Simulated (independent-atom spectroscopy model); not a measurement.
CsGaSe₃: ion backscattering

Material: CsGaSe₃, density 4.365 g/cm³ (from a DFT-relaxed cell). Simulated ion backscattering from a thin film (Rutherford cross sections with L'Ecuyer screening, mean atomic weights, no energy loss or resonances); ideal resolution, and atoms about as light as the ion give no peak.

Conditions: 2.3 MeV ⁴He ions, scattering angle 165°.

```csv
energy (keV),assignment,relative intensity,kinematic factor,cross section (b/sr)
1835,Ga,27.7,0.7977,0.964
1884,Se,100.0,0.8192,1.16
2043,Cs,87.1,0.8883,3.03
```
